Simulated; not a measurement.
Input:

Input:
```yaml
crystal:
  lattice:
    - [4.1695545969, 0.0, 0.0]
    - [0.0, 4.1695545969, 0.0]
    - [0.0, 0.0, 8.2508927298]
  atoms:
    - { symbol: La, position: [0.0, 0.5, 0.3507429735] }
    - { symbol: La, position: [0.5, 0.0, 0.6492570265] }
    - { symbol: Ti, position: [0.5, 0.5, 0.0] }
    - { symbol: Ti, position: [0.0, 0.0, 0.0] }
    - { symbol: Ge, position: [0.5, 0.0, 0.2118964687] }
    - { symbol: Ge, position: [0.0, 0.5, 0.7881035313] }
kpoints:
  mp_grid: { grid: [10, 10, 5] }
  band_path:
    path:
      - [[0.0, 0.0, 0.0], [0.0, 0.5, 0.0], [0.5, 0.5, 0.0], [0.0, 0.0, 0.0], [0.0, 0.0, 0.5], [0.0, 0.5, 0.5], [0.5, 0.5, 0.5], [0.0, 0.0, 0.5]]  # Γ-X-M-Γ-Z-R-A-Z
      - [[0.0, 0.5, 0.0], [0.0, 0.5, 0.5]]  # X-R
      - [[0.5, 0.5, 0.0], [0.5, 0.5, 0.5]]  # M-A
    npoints: 12
hamiltonian:
  xc: r2scan
  pseudopotentials: { kind: paw }
magnetization: { spin_polarized: true }
scf:
  n_extra_bands: 15
  convergence: { dr2_threshold: 0.0000000001 }
  occupations: { method: gaussian, width: 0.05 }
checkpoint: { write: metal.run }
output:
  forces: true
  stress: true
  eigenvalues: true
  cutoff_correction: 700 eV
  dos:
    e_range: [-15.0, 12.0]
    de: 0.05
    nscf_kmesh: { grid: [15, 15, 8] }
    projected: { site_lists: { cell: [Ge, La, Ti] } }
```

Output (shortened):

```
La: projections on atomic orbitals take those of the free atom [Kr 4d10] 4f0 5s2 5p6 5d1 6s2, of charge +0.00 (hamiltonian.pseudopotentials.projection_atoms) …
Pseudopotential: La, paw, valence charge 11
Pseudopotential: Ti, paw, valence charge 12
Pseudopotential: Ge, paw, valence charge 14
Functional definition: r2SCAN
Crystal: 6 atoms, lattice volume = 143.443 Å³
Basis set: ecut = 500 eV, 3663 PW (Γ), exchange–correlation on 128×128×256 points (64 copies of the dense FFT grid, shifted against one another)
Bands: 52, of which v1, the nominal top of the filled ones, is band 37 counted from 1 (36 counted from 0)
Symmetry: 16 space group operations
Space group: P4/nmm (ITA 129), of the structure as read, at distance tolerance 5.2e-5 Å
k-points: 63 of 500
SCF iter   1: F=—  HF=-26145.964485 eV  |F-HF|=—  |Δ(HF+E_count)|=         —  Δρ=3.89e-2 (↑3.89e-2 ↓2.32e-2)  dr2=1.81e1  dr2_τ=4.37e-2  dr2_m=2.59e-1  M=2.857 μB ∫|m|=2.898 μB  β_m=1.00  ethr=3.10e-3  ⟨swp⟩=5.4  Hψ=25527  notcnv=0
Mixer restart at iter 1: flushing history
preconditioner: auto → Kerker (q_TF=auto, 2.443 Å⁻¹)
spin=Collinear: Kerker preconditioning applied to the charge; magnetization (m = ρ↑ − ρ↓) channel mixes plain (no charge-response kernel on spin).
SCF iter   2: F=—  HF=-26146.296098 eV  |F-HF|=—  |Δ(HF+E_count)|=   3.32e-1  Δρ=1.65e-2 (↑1.53e-2 ↓1.65e-2)  dr2=4.74e0  dr2_τ=7.90e-3  dr2_m=1.37e-2  M=2.996 μB ∫|m|=3.107 μB  β_m=0.57  ethr=3.10e-3  ⟨swp⟩=4.0  Hψ=13861  notcnv=0  defer=1115  κ⁻¹=1.0e0(r=1)
SCF iter   3: F=—  HF=-26147.200538 eV  |F-HF|=—  |Δ(HF+E_count)|=   9.04e-1  Δρ=1.12e-2 (↑1.12e-2 ↓8.80e-3)  dr2=3.80e-1  dr2_τ=2.95e-3  dr2_m=5.88e-2  M=3.282 μB ∫|m|=3.499 μB  β_m=1.00  ethr=3.10e-3  ⟨swp⟩=4.0  Hψ=9763  notcnv=0  defer=1143  κ⁻¹=1.4e-2(r=2)…
SCF iter   4: F=—  HF=-26147.986735 eV  |F-HF|=—  |Δ(HF+E_count)|=   7.86e-1  Δρ=5.01e-3 (↑5.01e-3 ↓4.52e-3)  dr2=1.08e-1  dr2_τ=1.06e-3  dr2_m=1.75e-3  M=3.599 μB ∫|m|=3.861 μB  β_m=1.00  ethr=5.14e-4  ⟨swp⟩=3.9  Hψ=10793  notcnv=0  defer=1169  κ⁻¹=6.2e-3(r=3)
SCF iter   5: F=—  HF=-26148.197709 eV  |F-HF|=—  |Δ(HF+E_count)|=         —  Δρ=2.77e-3 (↑2.77e-3 ↓2.47e-3)  dr2=3.75e-2  dr2_τ=2.14e-4  dr2_m=5.76e-4  M=3.767 μB ∫|m|=4.047 μB  β_m=1.00  ethr=1.46e-4  ⟨swp⟩=4.2  Hψ=12480  notcnv=0  defer=1169
Mixer restart at iter 5: flushing history
SCF iter   6: F=—  HF=-26148.235499 eV  |F-HF|=—  |Δ(HF+E_count)|=   3.78e-2  Δρ=2.16e-3 (↑2.16e-3 ↓1.98e-3)  dr2=2.79e-2  dr2_τ=1.28e-4  dr2_m=2.62e-4  M=3.813 μB ∫|m|=4.109 μB  β_m=1.00  ethr=5.07e-5  ⟨swp⟩=2.1  Hψ=7654  notcnv=0  defer=1171  κ⁻¹=1.0e0(r=1)
SCF iter   7: F=—  HF=-26148.280045 eV  |F-HF|=—  |Δ(HF+E_count)|=   4.45e-2  Δρ=8.10e-4 (↑8.10e-4 ↓8.10e-4)  dr2=9.37e-3  dr2_τ=1.77e-5  dr2_m=7.75e-5  M=3.899 μB ∫|m|=4.230 μB  β_m=1.00  ethr=3.76e-5  ⟨swp⟩=3.5  Hψ=11357  notcnv=0  defer=1171  κ⁻¹=1.7e-2(r=2)
SCF iter   8: F=—  HF=-26148.281609 eV  |F-HF|=—  |Δ(HF+E_count)|=   1.56e-3  Δρ=5.52e-4 (↑4.27e-4 ↓5.52e-4)  dr2=1.71e-3  dr2_τ=7.86e-6  dr2_m=6.97e-5  M=3.876 μB ∫|m|=4.198 μB  β_m=1.00  ethr=1.27e-5  ⟨swp⟩=2.1  Hψ=8008  notcnv=0  defer=1168  κ⁻¹=4.9e-3(r=3)…
SCF iter  22: F=-26148.282299 eV  HF=-26148.282299 eV  |F-HF|=4.37e-11  |Δ(HF+E_count)|=  6.55e-11  Δρ=9.18e-8 (↑5.92e-8 ↓9.18e-8)  dr2=2.02e-11  dr2_τ=3.61e-13  dr2_m=4.40e-12  M=3.899 μB ∫|m|=4.222 μB  ethr=1.00e-12  ⟨swp⟩=13.7  Hψ=38604  notcnv=0
SCF 1 converged in 22 iterations: F = -26148.282299 eV  dr2 = 2.02e-11
Stability not checked (another_mixer)
NSCF: frozen V_eff on 111 k-points
NSCF: frozen V_eff on 180 k-points
SCF converged after 22 iterations
Magnetization: 3.8993 μB (38.9496 up, 35.0504 down)
Absolute magnetization: 4.2229 μB (∫|ρ↑−ρ↓|, with the PAW one-centre terms)
Spin contamination: 0.0729 ħ² per cell (⟨S²⟩ above its minimum at these occupations)
Per-site moments (μB) at R_I (Å): [(0.2743377850689416, 1.3047662286473656), (0.2743377850689415, 1.3047662286473658), (0.8966554934008664, 1.122346611157339), (0.8966554934008664, 1.122346611157339), (-0.06001073925588455, 1.1223466111573392), …
Free energy (F): -26148.282299 eV
Harris-Foulkes:  -26148.282299 eV  (|F-HF|=4.37e-11)
Internal energy: -26148.278183 eV  (E = F + TS)
E sigma→0 (E₀):  -26148.280241 eV
Entropy (-TS):   -0.004116 eV (-0.686 meV/atom)
Estimated correction to a cutoff of 700 eV: -0.012483 eV
Fermi energy:    11.677068 eV
--- Per-component energies (eV) ---
  E_band       = -671.162277
  E_kinetic    = 1152.897108
  E_local      = -8249.874831  (includes V_loc(G=0)·N_el)
  E_nonlocal   = 1042.904086
  E_hartree    = 3601.398454
  E_xc         = -590.604184
  E_vxc        = -725.320423  (∫ρ·V_xc dr)
  E_paw        = -17056.807289  (= ΣΔE_a)
  E_vpaw       = -1137.070320  (= ΣTr[D̂ρ^β])
  E_aug_tail   = 0.000220  (compensation charges beyond the density's cutoff)
  E_vtau       = 42.505180  (kinetic-family band-sum trace: ∫τ·v_τ [+ j·A + Jᵃ·Aᵃ] dr)
  E_ewald      = -6045.650327
  E_core_change = -2.541421  (= ΣΔE_core)
  E_smearing   = -0.004116  (= −TS)
  E_closure    = 0.000000  (closes the sum)
  Σ components = -26148.282299   (vs F -26148.282299, Δ=0.00e0)
  [band-id]    e_kinetic+e_local+e_nonlocal+2·e_hartree+e_vxc+e_vpaw+e_augmentation_tail+e_vtau = -671.162071   (vs E_band -671.162277, Δ=2.06e-4)
--- Forces (eV/Å), atoms counted from 1 ---
  atom   1  La     0.00000000     0.00000000    -0.00003147
  atom   2  La     0.00000000     0.00000000     0.00003147
  atom   3  Ti     0.00000000     0.00000000     0.00000000
  atom   4  Ti     0.00000000     0.00000000     0.00000000
  atom   5  Ge     0.00000000     0.00000000     0.00004481
  atom   6  Ge     0.00000000     0.00000000    -0.00004481
  max |Σ_I F_I| component: 1.39e-17 eV/Å
--- Stress (GPa, compression-positive) ---
        0.001557       0.000000       0.000000
        0.000000       0.001557       0.000000
        0.000000       0.000000      -0.004023
  P = ⅓ Tr σ = -0.0003 GPa (-0.003 kbar)
--- Band table (eV; the first three rows and the last of 126) ---
  k-point 0 ↑: bands = ["-48.0676", "-47.9909", "-23.4215", "-23.4215", "-23.2678", "-23.1861", "-23.1132", "-23.1132", "-22.1192", "-22.0003", "-12.4380", "-12.4380", "-12.4366", "-12.4366", "-12.4299", "-12.4284", "-12.4240", "-12.4225", "-12.4218", …
  k-point 1 ↑: bands = ["-48.0676", "-47.9909", "-23.4215", "-23.4215", "-23.2679", "-23.1861", "-23.1132", "-23.1132", "-22.1178", "-22.0016", "-12.4380", "-12.4380", "-12.4364", "-12.4364", "-12.4299", "-12.4284", "-12.4240", "-12.4225", "-12.4218", …
  k-point 2 ↑: bands = ["-48.0676", "-47.9909", "-23.4215", "-23.4215", "-23.2681", "-23.1861", "-23.1132", "-23.1132", "-22.1157", "-22.0036", "-12.4382", "-12.4382", "-12.4363", "-12.4363", "-12.4299", "-12.4284", "-12.4240", "-12.4225", "-12.4218", …
  k-point 62 ↓: bands = ["-46.9724", "-46.9724", "-22.3392", "-22.3392", "-22.1896", "-22.1896", "-21.9996", "-21.9996", "-21.8354", "-21.8354", "-12.4468", "-12.4468", "-12.4438", "-12.4438", "-12.4315", "-12.4315", "-12.4295", "-12.4295", "-12.4259", …
```

Cost: around 7 core-minutes (rough) on shared cores.

The workflow started from a Materials Project entry (that database holds measured and hypothetical structures alike); the Crystallography Open Database copy checked does not list it. Its standing as an ambient phase is unchecked. The cell was relaxed with r²SCAN under the symmetry of its start; whether a distortion lowers the energy is not shown. Magnetic state: ferromagnetic, chosen from 4 collinear starts compared on coarse meshes (ties went to the first, and starts can fall back to one state), not a proven ground state. Other orbital occupations within this spin state were not tried. The run started spin-polarised, from site moments not shown in the input, and ended ferromagnetic. Scalar-relativistic: spin–orbit coupling is off unless named, which matters more the heavier the elements.

Potentials: the later of the program's two PAW sets.

The program is a plane-wave DFT code.
